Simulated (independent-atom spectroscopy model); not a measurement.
**Electron backscattering and penetration of TbGa₆Fe₆**

Material: TbGa₆Fe₆, density 8.216 g/cm³ (from a DFT-relaxed cell). Monte Carlo simulation with 6000 electron tracks, free-atom Dirac elastic cross sections and the Joy-Luo stopping power; no straggling, secondaries or channelling.

Beam tilt 45° from the normal.

```
beam (keV)  backscatter coefficient  mean exit energy / beam energy  depth holding 99 % of tracks (nm)  median deposition depth (nm)  radius holding 90 % of exits (nm)
         3                     0.43                            0.72                                 54                            14                                 31
        10                     0.43                            0.74                                340                            95                                200
        20                     0.43                            0.75                               1100                           300                                630
```

Run: 0.76 s of CPU time on 1 thread of Intel(R) Xeon(R) Processor @ 2.60GHz (shared host), peak memory 0.87 GiB.
